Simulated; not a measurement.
InCl:
Space group Cmcm (No. 63); a = 4.4409 Å, b = 12.5991 Å, c = 4.4814 Å, α = 90.00°, β = 90.00°, γ = 90.00°

```json
[
 {"atom": "In", "site": "4c", "symmetry": "m2m", "x": "0.0000", "y": "0.3844", "z": "0.2500"},
 {"atom": "Cl", "site": "4c", "symmetry": "m2m", "x": "0.0000", "y": "0.1566", "z": "0.2500"}
]
```
(The calculation used a cell of 4 atoms; values per cell refer to that cell.)

Relaxed at zero pressure with DFT-PBE with PAW potentials.

The volume is lowered by 6 % and shape and atoms relax at that volume. What pressure results, and how do the axes share the change?

0.9 GPa; a -1.9 %, b -3.3 %, c -0.9 %; the energy rises by 5 meV/atom.

Give the new structure.


Space group Cmcm (No. 63); a = 4.3560 Å, b = 12.1788 Å, c = 4.4429 Å, α = β = γ = 90.00°

| atom | site | symmetry | x | y | z |
|---|---|---|---|---|---|
| In | 4c | m2m | 0.0000 | 0.3893 | 0.2500 |
| Cl | 4c | m2m | 0.0000 | 0.1537 | 0.2500 |

The phase is kept; no other phase was compared at this pressure.

The workflow started from a Materials Project entry (that database holds measured and hypothetical structures alike); the Crystallography Open Database copy checked does not list it. COD files the formula under space group No. 198, so this cell is another polymorph or a model. Its standing as an ambient phase is unchecked. The cell was relaxed with PBE under the symmetry of its start; its stability against distortions is not shown here. A crystal of weakly bound chains computed without a dispersion correction: the cell and the soft elastic constants depend strongly on that.

Potentials: the later of the program's two PAW sets.
